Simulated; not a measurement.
Hf₂CO₂:
```xyz
5
Lattice="3.2559 0.0000 0.0000 -1.6279 2.8197 0.0000 0.0000 0.0000 35.0000" Properties=species:S:1:pos:R:3 pbc="T T F"
O      0.0000     1.8798    15.2034
Hf     1.6279     0.9399    16.1242
C      0.0000     0.0000    17.5000
Hf     0.0000     1.8798    18.8758
O      1.6279     0.9399    19.7966
```
The layer is periodic in x and y and isolated along z.

Relaxed with r²SCAN+D4. Special points in fractions of this cell's reciprocal vectors: Γ (0.000, 0.000, 0.000); M (0.500, 0.000, 0.000); K (0.333, 0.333, 0.000).

### Question
List the band energies nearest the valence-band maximum at these points for the unnamed program at the r²SCAN+D4 with spin–orbit coupling level (PAW).

### Answer
In eV from the valence-band maximum; about four levels below and three above (degenerate sets whole), none deeper than 8.9 eV; points with the same levels are listed once.

| k | below | above |
|---|---|---|
| Γ | -0.08 -0.08 0.00 0.00 | 2.46 2.46 2.53 2.53 |
| M | -1.66 -1.66 -1.22 -1.22 | 1.23 1.23 3.87 3.87 |
| K | -2.65 -2.65 -2.48 -2.48 | 2.85 2.85 3.88 3.88 3.88 3.88 |

Space group P-3m1 (M2XT2 MXene (fcc sites)-type). The layer was typed in or built on a layer type; whether it exists free-standing was not checked. The cell was relaxed with r²SCAN+D4 under the symmetry of its start; whether a distortion lowers the energy is not shown. No spin polarisation was allowed.

Potentials: the later of the program's two PAW sets.
